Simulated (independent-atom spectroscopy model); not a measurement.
Yb₂H₆Ru: X-ray fluorescence

Material: Yb₂H₆Ru, density 8.424 g/cm³ (from a DFT-relaxed cell). Simulated primary fluorescence of a thick homogeneous sample (Sherman equation, xraylib cascade cross sections); no secondary enhancement or detector response. Only a fixed set of main lines is modelled (Kα, Kβ; from Sc Lℓ, Lη, Lα, Lβ1-4,6,15, Lγ1-3; from Gd Mα and Mβ, which are rough), and Siegbahn partners within 80 eV are merged at their weighted mean. Lines under 1 keV or 0.3 % are left out.

Conditions: 40 keV photons, incidence 30°, take-off 60° from the surface.

```
energy (keV)  assignment  relative intensity  depth (μm)
       1.522    Yb Mα1,2                0.32        0.68
       6.545       Yb Lℓ                0.42         3.8
       7.411    Yb Lα1,2                12.7         5.1
       8.313      Yb Lβ4                 3.4         6.7
       8.402      Yb Lβ1                10.9         6.9
       8.537      Yb Lβ3                 4.8         7.1
       8.757   Yb Lβ2,15                 3.2         7.5
       9.780      Yb Lγ1                 1.4         4.9
      10.121    Yb Lγ2,3                 1.2         4.0
      19.150      Ru Kα2                52.0          15
      19.279      Ru Kα1               100.0          15
      21.649    Ru Kβ1,3                32.9          19
      22.074      Ru Kβ2                 5.5          19
```

The depth is the 1/e sampling depth of each line in this geometry.

Q: How do the shares of the listed intensity compare with the atomic fractions?

A: Ru: 83.3 % of the intensity, 11.1 % of the atoms; Yb: 16.7 % of the intensity, 22.2 % of the atoms. Excitation, fluorescence yield and absorption in the matrix differ from line to line. No peak is listed for H (not excited, outside the range or under the cut).
